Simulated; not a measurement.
EuSn in space group Cmcm (No. 63; Eu on 4c, Sn on 4c), DFT-r²SCAN with PAW potentials, all energies at zero smearing, with the estimated change up to a 700 eV cutoff added, with one set of potentials and settings (totals compare only within such a set). Cell of 4 atoms (2 Eu, 2 Sn): -29640.957 eV.

| element | reference phase | E (eV/atom) |
|---|---|---|
| Eu | P6_3/mmc, 2 atoms in the cell, spin-polarised | -8780.2119 |
| Sn | Fd-3m, 2 atoms in the cell | -6038.6401 |

Formation energy per atom, worked out: (-29640.957 − 2×(-8780.2119) − 2×(-6038.6401))/4 = -0.813 eV/atom (-78 kJ per mol of atoms), at 0 K, without zero-point energy or fitted corrections.

The workflow started from a Materials Project entry (that database holds measured and hypothetical structures alike); the Crystallography Open Database copy checked does not list it. Whether it is the stable phase at ambient conditions was not checked. The r²SCAN relaxation kept the symmetry of its start; its stability against distortions is not shown here. Magnetic state: ferromagnetic, chosen from 2 collinear starts compared on coarse meshes (ties went to the first, and starts can fall back to one state), not a proven ground state. The 4f shell is in the valence, and the state reached may lie above the lowest one. Other orbital occupations within this spin state were not tried. No Hubbard U is applied. The references are the lowest solids computed at this level, not always the standard phases: Eu is hexagonal and ferromagnetic here (about 8.2 μB per atom), while the real metal is body-centred cubic with a spin spiral at low temperature. An Eu reference that lies too high would make the formation energy too negative. Spin–orbit coupling is left out wherever it is not named.

Potentials: the later of the program's two PAW sets.
